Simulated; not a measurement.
Relaxed-ion elastic tensor of NbC (rock salt, Fm-3m) in GPa (Voigt order), DFT-r²SCAN with PAW potentials; density 7.74 g/cm³, 11.25 Å³ per atom.

```
674  130  130  0.0  0.0  0.0
130  674  130  0.0  0.0  0.0
130  130  674  0.0  0.0  0.0
0.0  0.0  0.0  182  0.0  0.0
0.0  0.0  0.0  0.0  182  0.0
0.0  0.0  0.0  0.0  0.0  182
```

Is the crystal mechanically stable?

Yes: the smallest eigenvalue of C is 182 GPa.

Work out the Voigt, Reuss and Hill averages.

K_V = 311, K_R = 311, K_H = 311; G_V = 218, G_R = 210, G_H = 214 GPa.

Give Young's modulus, Poisson's ratio, Pugh's ratio and the universal anisotropy index.

E = 9KG/(3K + G) = 522 GPa; ν = 0.22; K/G = 1.45 (brittle by the Pugh limit of 1.75); A_U = 5G_V/G_R + K_V/K_R − 6 = 0.20.

Estimate the sound speeds and the Debye temperature.

v_l = √((K + 4G/3)/ρ) = 8780 m/s, v_t = √(G/ρ) = 5260 m/s, mean 5820 m/s; Θ = (h/k)(3n/4πV)^(1/3) v_m = 773 K.

Give the Zener ratio and Young's modulus along [100], [110] and [111].

A = 2C44/(C11 − C12) = 0.67; 1/E = S11 − 2(S11 − S12 − S44/2)Γ with Γ = 0, 1/4, 1/3 gives 632, 491, 457 GPa.

Solve the Christoffel equation for the three sound speeds along [100], [110], [111].

Eigenvalues of C_ijkl n_j n_l equal ρv². In km/s, slowest first: [100] 4.85, 4.85, 9.33; [110] 4.85, 5.93, 8.69; [111] 5.59, 5.59, 8.46.

The cell was relaxed with r²SCAN under the symmetry of its start; of distortions, only those at the zone centre were tested. The run is not spin-polarised. As this level gives no gap, shear constants depend on the k-mesh and smearing (Fermi–Dirac, 0.1 eV here).

Potentials: the later of the program's two PAW sets.
